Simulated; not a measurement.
MgSe:
```xyz
2
Lattice="0.0000 2.7542 2.7542 2.7542 0.0000 2.7542 2.7542 2.7542 0.0000" Properties=species:S:1:pos:R:3 pbc="T T T"
Mg     0.0000     0.0000     0.0000
Se     2.7542     2.7542     2.7542
```

Relaxed with PBE. Special points in fractions of this cell's reciprocal vectors: Γ (0.000, 0.000, 0.000); X (0.500, 0.000, 0.500); U (0.625, 0.250, 0.625); K (0.375, 0.375, 0.750); L (0.500, 0.500, 0.500); W (0.500, 0.250, 0.750).

### Question
List the band energies nearest the valence-band maximum at these points for DFT-PBE with PAW potentials.

### Answer
In eV from the valence-band maximum; about four levels below and three above (degenerate sets whole), none deeper than 8.9 eV; points with the same levels are listed once.

```
k              below                above
-  -----------------  -------------------
Γ     0.00 0.00 0.00  2.40 7.43 7.43 7.43
X  -4.09 -1.71 -1.71      1.77 4.06 11.45
U  -3.61 -3.21 -1.37       3.02 6.25 8.82
L  -4.77 -0.55 -0.55       3.80 6.08 6.08
W  -3.17 -3.17 -2.46  4.43 6.89 7.53 7.53
```

Space group Fm-3m (rock salt). The PBE relaxation kept the symmetry of its start. Spin–orbit coupling is left out wherever it is not named.

Potentials: the later of the program's two PAW sets.
